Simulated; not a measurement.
Relaxed-ion elastic tensor of GaAgSe2 (chalcopyrite, I-42d) in GPa (Voigt order), plane-wave PAW PBEsol; density 5.73 g/cm³, 24.29 Å³ per atom.

```
79.2  53.8  52.2   0.0   0.0   0.0
53.8  79.2  52.2   0.0   0.0   0.0
52.2  52.2  71.2   0.0   0.0   0.0
 0.0   0.0   0.0  23.2   0.0   0.0
 0.0   0.0   0.0   0.0  23.2   0.0
 0.0   0.0   0.0   0.0   0.0  29.0
```

**Question.** Is the crystal mechanically stable?

**Answer.** Yes: the smallest eigenvalue of C is 22.1 GPa.

**Question.** Work out the Voigt, Reuss and Hill averages.

**Answer.** K_V = 60.7, K_R = 60.3, K_H = 60.5; G_V = 19.8, G_R = 17.2, G_H = 18.5 GPa.

**Question.** Give Young's modulus, Poisson's ratio, Pugh's ratio and the universal anisotropy index.

**Answer.** E = 9KG/(3K + G) = 50.4 GPa; ν = 0.36; K/G = 3.27 (ductile by the Pugh limit of 1.75); A_U = 5G_V/G_R + K_V/K_R − 6 = 0.76.

**Question.** Estimate the sound speeds and the Debye temperature.

**Answer.** v_l = √((K + 4G/3)/ρ) = 3850 m/s, v_t = √(G/ρ) = 1800 m/s, mean 2020 m/s; Θ = (h/k)(3n/4πV)^(1/3) v_m = 208 K.

**Question.** How much does each axis shrink under pressure?

**Answer.** Linear compressibilities β_i = Σ_j S_ij (j = 1 to 3): x 4.7, y 4.7, z 7.1 per TPa.

The PBEsol relaxation kept the symmetry of its start. The run is not spin-polarised.

Potentials: the later of the program's two PAW sets.
